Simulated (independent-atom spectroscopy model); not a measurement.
Calculated: specular X-ray reflectivity by Parratt recursion with Névot-Croce roughness and Henke factors; no beam divergence or background; θ is the grazing angle of incidence, not 2θ. Photon energy 8047.8 eV (λ = 1.5406 Å).

Question: A film of Al₂O₃ lies on SiO₂ (density 2.2 g/cm³, roughness 0.77 nm). What thickness, density and surface roughness give this curve?

```
θ (°)  log₁₀ R
 0.07     0.00
 0.09     0.00
 0.11     0.00
 0.13    -0.01
 0.15    -0.01
 0.17    -0.01
 0.19    -0.01
 0.21    -0.01
 0.23    -0.02
 0.25    -0.02
 0.27    -0.05
 0.29    -0.86
 0.31    -0.74
 0.33    -1.08
 0.35    -1.05
 0.37    -1.91
 0.39    -1.33
 0.41    -1.59
 0.43    -2.24
 0.45    -1.71
 0.47    -1.86
 0.49    -2.58
 0.51    -2.13
 0.53    -2.05
 0.55    -2.57
 0.57    -2.70
 0.59    -2.31
 0.61    -2.49
 0.63    -3.14
 0.65    -2.76
 0.67    -2.59
 0.69    -2.94
 0.71    -3.41
 0.73    -2.92
 0.75    -2.88
 0.77    -3.35
 0.79    -3.55
 0.81    -3.12
 0.83    -3.17
 0.85    -3.72
 0.87    -3.69
 0.89    -3.33
 0.91    -3.46
 0.93    -4.04
 0.95    -3.84
 0.97    -3.55
 0.99    -3.73
 1.01    -4.32
 1.03    -4.02
 1.05    -3.77
```

Answer: The curve was made with thickness 54.3 nm, density 3.66 g/cm³ and roughness 0.77 nm. In a fit the fringe spacing fixes the thickness, the fringe contrast, and the critical angle where the film's is the higher one, the density, and the decay at high angle the roughness. Three successive clear minima on this grid, from 0.85° to 1.01°, give λ/(2Δsin θ) ≈ 55 nm without a refraction correction.
